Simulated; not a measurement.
Here is the system:

AlZnInO$_{4}$:
```cif
data_AlInO4Zn
_chemical_formula_sum 'In1 Al1 Zn1 O4'
_space_group_name_H-M_alt 'P 1'
_space_group_IT_number 1
_cell_length_a 8.74290
_cell_length_b 8.74290
_cell_length_c 8.74290
_cell_angle_alpha 21.466
_cell_angle_beta 21.466
_cell_angle_gamma 21.466
loop_
_space_group_symop_operation_xyz
  'x, y, z'
loop_
_atom_site_label
_atom_site_type_symbol
_atom_site_fract_x
_atom_site_fract_y
_atom_site_fract_z
_atom_site_occupancy
In1 In 0.99570 0.99570 0.99570 1
Al1 Al 0.21280 0.21280 0.21280 1
Zn1 Zn 0.78163 0.78163 0.78163 1
O1 O 0.13917 0.13917 0.13917 1
O2 O 0.87950 0.87950 0.87950 1
O3 O 0.28616 0.28616 0.28616 1
O4 O 0.70503 0.70503 0.70503 1
```

This is the PBEsol-relaxed structure.

### Question
All from DFT-PBEsol with PAW potentials, unless another level is named. Give the bulk modulus (Birch–Murnaghan fit).

### Answer
1780 kbar.

### Question
What about the highest zone-centre frequency (without LO–TO term)?

### Answer
674 cm⁻¹.

Space group R3m. The cell is a constructed one: a structure type filled with these elements; neither database checked (COD, Materials Project) lists it. Whether it is the stable phase at ambient conditions was not checked. The PBEsol relaxation kept the symmetry of its start; of distortions, only those at the zone centre were tested.

Potentials: the earlier of the program's two PAW sets. The files were generated under PBE; for other functionals the program regenerates the frozen cores, and for LDA and PBEsol the local potential too.
